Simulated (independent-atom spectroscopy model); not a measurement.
## Ion backscattering of Li₄CuP₆O₁₈

Material: Li₄CuP₆O₁₈, density 2.733 g/cm³ (from a DFT-relaxed cell). Calculated for a thin film: kinematic factor at the mean atomic weight, Rutherford cross section in the laboratory frame with L'Ecuyer screening, area = atoms × cross section. Energy loss, isotope splitting and nuclear resonances are left out, resolution is ideal, and atoms about as light as the ion give no peak.

Conditions: 2.3 MeV ⁴He ions, scattering angle 170°.

```
energy (keV)  assignment  relative intensity  kinematic factor  cross section (b/sr)
         169          Li                 1.2            0.0733               0.00403
         834           O                77.7            0.3625                0.0560
        1373           P               100.0            0.5970                 0.216
        1791          Cu                63.8            0.7785                 0.827
```

Q: How do the shares of the listed intensity compare with the atomic fractions?

A: P: 41.2 % of the intensity, 20.7 % of the atoms; O: 32.0 % of the intensity, 62.1 % of the atoms; Cu: 26.3 % of the intensity, 3.4 % of the atoms; Li: 0.5 % of the intensity, 13.8 % of the atoms. The Rutherford cross section grows roughly as Z².
